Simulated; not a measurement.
# Two-dimensional Ag, first-principles data

Ag:
```yaml
crystal:
  lattice:
    - [2.78915, 0.00000, 0.00000]
    - [-1.39457, 2.41547, 0.00000]
    - [0.00000, 0.00000, 26.00000]
  atoms:
    - { symbol: Ag, position: [0.00000, 0.00000, 0.50000] }
```
Free-standing layer in the xy plane with vacuum along z and no interaction between images.

Method: plane-wave PAW PBE. Lattice and atoms are relaxed at this level; other levels are named.

Structure:

```
Quantity                                     Value
-------------------------------------  -----------
In-plane lattice                       a = 2.789 Å
Distance between the outermost nuclei       0.00 Å
```

Electronic structure:

```
Quantity                        Result
----------------------------  --------
Electronic character          metallic
Work function                  4.54 eV
Gap with spin–orbit coupling      none
```

Space group P6/mmm (flat triangular-type). The layer was typed in or built on a layer type; whether it exists free-standing was not checked. It is flat by the symmetry kept. Symmetry was held in the PBE relaxation; whether a distortion lowers the energy is not shown. The work function is from a 24 × 24 k-mesh and is good to about 0.1 eV only: a 42 × 42 mesh gives 4.62 eV. The run is not spin-polarised. Scalar-relativistic: spin–orbit coupling is off unless named, which matters more the heavier the elements.

Potentials: the later of the program's two PAW sets.
